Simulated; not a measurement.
Crystals of one structure type (wurtzite) and one family of elements, relaxed and computed with PBEsol in a plane-wave PAW code.

```
crystal  K_Hill (GPa)  G_Hill (GPa)
-------  ------------  ------------
InP              66.7          31.8
GaAs             69.3             ?
AlAs             72.2          38.1
AlP              86.9          44.0
BP                170           164
GaN               189           107
BN                385           389
```

**Question.** Fit a straight line to ln G against ln K and predict the withheld value.

**Answer.** Least squares on the 6 shown rows: ln G = 1.41 × ln K + (-2.443), with a scatter of 17 %. For GaAs this gives 34.2. The run itself gave 42.6, above the line by more than the scatter.

Not the usual ambient phase: InP, wurtzite; GaAs, wurtzite; AlAs, wurtzite; AlP, wurtzite; BP, wurtzite; BN, wurtzite. All cells were relaxed under the symmetry of their starts (and spin orders); stability against distortions was not tested throughout. Spin–orbit coupling is left out wherever it is not named.

Potentials: the later of the program's two PAW sets.
